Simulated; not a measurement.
Problem. ZrAu2 (MoSi2 or CaC2 type, I4/mmm) is relaxed with r²SCAN in a plane-wave PAW code. What lattice parameters of the conventional cell result?

Solution. a = 3.576 Å, c = 8.792 Å.

Problem. Give the free coordinates with the occupied sites.

Solution. In one choice of origin and axes:

```
atom  site  symmetry       x       y       z
----  ----  --------  ------  ------  ------
Zr      2a     4/mmm  0.0000  0.0000  0.0000
Au      4e       4mm  0.0000  0.0000  0.3317
```

The workflow started from a Materials Project entry (that database holds measured and hypothetical structures alike); the Crystallography Open Database copy checked does not list it. With Zr and Au taken as one species the cell has the higher symmetry I4/mmm, so it may be an ordered model of a mixed-site phase. Whether it is the stable phase at ambient conditions was not checked. Symmetry was held in the r²SCAN relaxation; its stability against distortions is not shown here. No spin polarisation was allowed. Axis ratios of metals converge slowly with the k-mesh, so a and c are less sure than the volume. Scalar-relativistic: spin–orbit coupling is off unless named, which matters more the heavier the elements.

Potentials: the later of the program's two PAW sets.
